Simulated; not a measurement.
B4C:
Space group Cm (No. 8); a = 8.743 Å, b = 5.580 Å, c = 5.028 Å, α = γ = 90.00°, β = 118.74°

| atom | site | symmetry | x | y | z |
|---|---|---|---|---|---|
| B | 2a | m | 0.0083 | 0.5000 | 0.1616 |
| B | 4b | 1 | 0.3371 | 0.1609 | 0.5160 |
| B | 4b | 1 | 0.1684 | 0.3375 | 0.4946 |
| B | 2a | m | 0.1929 | 0.5000 | 0.8192 |
| B | 2a | m | 0.3104 | 0.0000 | 0.1881 |
| B | 4b | 1 | 0.4426 | 0.2545 | 0.3049 |
| B | 4b | 1 | 0.0607 | 0.2432 | 0.7012 |
| B | 2a | m | 0.4996 | 0.5000 | 0.0121 |
| C | 2a | m | 0.4967 | 0.0000 | 0.8244 |
| C | 2a | m | 0.3744 | 0.5000 | 0.1187 |
| C | 2a | m | 0.1215 | 0.0000 | 0.8964 |
(The calculation used a cell of 15 atoms; values per cell refer to that cell.)

Relaxed at zero pressure with DFT-PBEsol with PAW potentials.

Question: The volume is lowered by 9 % and shape and atoms relax at that volume. What pressure results, and how do the axes share the change?

Answer: 26.9 GPa; a -3.2 %, b -3.1 %, c -3.5 %; the energy rises by 51 meV/atom.

Question: The gap sampled on the k-mesh is 2.82 eV before. And after?

Answer: 2.75 eV.

Question: Give the new structure.

Answer: 
Space group Cm (No. 8); a = 8.463 Å, b = 5.406 Å, c = 4.853 Å, α = γ = 90.00°, β = 118.19°

```json
[
 {"atom": "B", "site": "2a", "symmetry": "m", "x": "0.0096", "y": "0.5000", "z": "0.1607"},
 {"atom": "B", "site": "4b", "symmetry": "1", "x": "0.3369", "y": "0.1613", "z": "0.5179"},
 {"atom": "B", "site": "4b", "symmetry": "1", "x": "0.1687", "y": "0.3370", "z": "0.4914"},
 {"atom": "B", "site": "2a", "symmetry": "m", "x": "0.1918", "y": "0.5000", "z": "0.8172"},
 {"atom": "B", "site": "2a", "symmetry": "m", "x": "0.3116", "y": "0.0000", "z": "0.1881"},
 {"atom": "B", "site": "4b", "symmetry": "1", "x": "0.4433", "y": "0.2554", "z": "0.3041"},
 {"atom": "B", "site": "4b", "symmetry": "1", "x": "0.0603", "y": "0.2420", "z": "0.7016"},
 {"atom": "B", "site": "2a", "symmetry": "m", "x": "0.0009", "y": "0.0000", "z": "0.0182"},
 {"atom": "C", "site": "2a", "symmetry": "m", "x": "0.4951", "y": "0.0000", "z": "0.8237"},
 {"atom": "C", "site": "2a", "symmetry": "m", "x": "0.3697", "y": "0.5000", "z": "0.1188"},
 {"atom": "C", "site": "2a", "symmetry": "m", "x": "0.1243", "y": "0.0000", "z": "0.8975"}
]
```

The phase is kept; no other phase was compared at this pressure.

The workflow started from a Materials Project entry (that database holds measured and hypothetical structures alike); the Crystallography Open Database copy checked does not list it. Its standing as an ambient phase is unchecked. The cell was relaxed with PBEsol under the symmetry of its start; phonons on a q-mesh show no instability.

Potentials: the later of the program's two PAW sets.
